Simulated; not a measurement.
SmP:
```cif
data_PSm
_chemical_formula_sum 'Sm1 P1'
_space_group_name_H-M_alt 'P 1'
_space_group_IT_number 1
_cell_length_a 4.05922
_cell_length_b 4.05922
_cell_length_c 4.05922
_cell_angle_alpha 60.000
_cell_angle_beta 60.000
_cell_angle_gamma 60.000
loop_
_space_group_symop_operation_xyz
  'x, y, z'
loop_
_atom_site_label
_atom_site_type_symbol
_atom_site_fract_x
_atom_site_fract_y
_atom_site_fract_z
_atom_site_occupancy
Sm1 Sm 0.00000 0.00000 0.00000 1
P1 P 0.50000 0.50000 0.50000 1
```
Starting moments (μB, in the order of the atoms Sm P): 5.4 -0.3.

Relaxed with PBEsol.

**Question.** Which orbitals make up the states near the Fermi level in PBEsol (plane waves, PAW)?

**Answer.** Within 0.5 eV of the Fermi level: Sm 4f 88 %, P 3p 7 %. Projections are on Löwdin-orthogonalised atomic valence shells; empty p or d shells of many metals are not among them.

**Question.** Tabulate the density of states.

**Answer.** States/eV per cell of 2 atoms, in 0.25 eV bins, energy from the Fermi level.

| E (eV) | total | Sm 4f | Sm 5d | P 3p |
|---|---|---|---|---|
| -7.85 | 0.37 | 0.01 | 0.03 | 0.00 |
| -7.60 | 0.00 | 0.00 | 0.00 | 0.00 |
| -7.35 | 0.00 | 0.00 | 0.00 | 0.00 |
| -7.10 | 0.00 | 0.00 | 0.00 | 0.00 |
| -6.85 | 0.00 | 0.00 | 0.00 | 0.00 |
| -6.60 | 0.00 | 0.00 | 0.00 | 0.00 |
| -6.35 | 0.00 | 0.00 | 0.00 | 0.00 |
| -6.10 | 0.00 | 0.00 | 0.00 | 0.00 |
| -5.85 | 0.00 | 0.00 | 0.00 | 0.00 |
| -5.60 | 0.00 | 0.00 | 0.00 | 0.00 |
| -5.35 | 0.00 | 0.00 | 0.00 | 0.00 |
| -5.10 | 0.00 | 0.00 | 0.00 | 0.00 |
| -4.85 | 0.00 | 0.00 | 0.00 | 0.00 |
| -4.60 | 0.00 | 0.00 | 0.00 | 0.00 |
| -4.35 | 0.00 | 0.00 | 0.00 | 0.00 |
| -4.10 | 0.00 | 0.00 | 0.00 | 0.00 |
| -3.85 | 0.00 | 0.00 | 0.00 | 0.00 |
| -3.60 | 0.00 | 0.00 | 0.00 | 0.00 |
| -3.35 | 0.10 | 0.00 | 0.03 | 0.05 |
| -3.10 | 0.39 | 0.00 | 0.13 | 0.19 |
| -2.85 | 0.72 | 0.01 | 0.22 | 0.36 |
| -2.60 | 1.31 | 0.03 | 0.37 | 0.69 |
| -2.35 | 1.47 | 0.05 | 0.38 | 0.82 |
| -2.10 | 1.48 | 0.06 | 0.32 | 0.87 |
| -1.85 | 1.02 | 0.06 | 0.21 | 0.62 |
| -1.60 | 0.70 | 0.05 | 0.12 | 0.45 |
| -1.35 | 4.38 | 0.25 | 1.34 | 2.64 |
| -1.10 | 5.88 | 0.67 | 1.59 | 3.42 |
| -0.85 | 3.76 | 1.12 | 0.75 | 1.80 |
| -0.60 | 1.24 | 0.15 | 0.30 | 0.75 |
| -0.35 | 9.98 | 8.99 | 0.33 | 0.60 |
| -0.10 | 12.13 | 11.04 | 0.44 | 0.57 |
| 0.15 | 5.35 | 4.58 | 0.33 | 0.39 |
| 0.40 | 1.10 | 0.61 | 0.21 | 0.26 |
| 0.65 | 0.62 | 0.24 | 0.15 | 0.20 |
| 0.90 | 0.38 | 0.10 | 0.13 | 0.14 |
| 1.15 | 0.33 | 0.06 | 0.16 | 0.11 |
| 1.40 | 0.39 | 0.05 | 0.22 | 0.11 |
| 1.65 | 0.48 | 0.06 | 0.29 | 0.11 |
| 1.90 | 0.61 | 0.09 | 0.38 | 0.11 |
| 2.15 | 0.80 | 0.15 | 0.50 | 0.12 |
| 2.40 | 1.13 | 0.32 | 0.62 | 0.13 |
| 2.65 | 1.28 | 0.49 | 0.59 | 0.12 |
| 2.90 | 1.63 | 0.78 | 0.65 | 0.11 |
| 3.15 | 4.56 | 3.54 | 0.82 | 0.10 |
| 3.40 | 14.53 | 13.27 | 0.93 | 0.11 |
| 3.65 | 4.52 | 3.61 | 0.70 | 0.11 |
| 3.90 | 3.67 | 2.76 | 0.66 | 0.15 |
| 4.15 | 2.30 | 1.00 | 0.93 | 0.21 |
| 4.40 | 2.04 | 0.52 | 1.11 | 0.21 |
| 4.65 | 2.05 | 0.32 | 1.27 | 0.21 |

Space group Fm-3m (rock salt). The workflow started from an entry of the Crystallography Open Database (COD). Its standing as an ambient phase is unchecked. The PBEsol relaxation kept the symmetry of its start; whether a distortion lowers the energy is not shown. Spin order of the final state: ferromagnetic, the only order run, not a proven ground state. The cell computed holds one magnetic atom, so no antiferromagnetic order was within reach. Caveat: open 4f shells can settle in a state that is not the lowest. No Hubbard U is applied. Spin–orbit coupling is left out wherever it is not named.

Potentials: the later of the program's two PAW sets.
